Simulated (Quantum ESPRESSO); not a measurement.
**Kohn-Sham bands of K$_{3}$Sb (Fm-3m)**

```
K3Sb
1.0
    0.00000     4.22757     4.22757
    4.22757     0.00000     4.22757
    4.22757     4.22757     0.00000
K Sb
3 1
Cartesian
  4.22757   4.22757   4.22757
 -2.11378  -2.11378  -2.11378
  2.11378   2.11378   2.11378
  0.00000   0.00000   0.00000
```

Structure: Materials Project mp-10159, symmetrised, not relaxed again. COD (Crystallography Open Database) has the formula in 2 space groups, this one among them (matched by group alone). Computed values, not measurements, from PBEsol: Quantum ESPRESSO (norm-conserving PseudoDojo potentials, cutoff 64 Ry, no spin polarisation, no spin-orbit coupling) on a Γ-centred 6×6×6 mesh, then Wannier90. Density: 6×6×6 mesh, Gaussian smearing 0.01 Ry. Spin-orbit coupling is left out although heavy elements are present.

List the Kohn-Sham levels between −8 and 3.7 eV relative to the valence-band maximum at the high-symmetry points, as a band run of pw.x on that density gives them (levels within 2 meV counted together).


```tsv
point	k (reciprocal lattice)	levels (eV)
Γ	0.000 0.000 0.000	-7.25, 0.00 (×3), 0.73, 2.87 (×2), 3.71 (×3)
X	0.500 0.000 0.500	-7.03, -1.08, -0.06 (×2), 1.53, 2.13
U	0.625 0.250 0.625	-7.03, -0.87, -0.57, -0.08, 1.92, 2.82
K	0.375 0.375 0.750	-7.03, -0.87, -0.57, -0.08, 1.92, 2.82
L	0.500 0.500 0.500	-7.06, -1.24, -0.10 (×2), 2.46, 3.48 (×2), 3.53
W	0.500 0.250 0.750	-7.02, -0.67 (×2), -0.28, 2.01, 3.36 (×2)
```
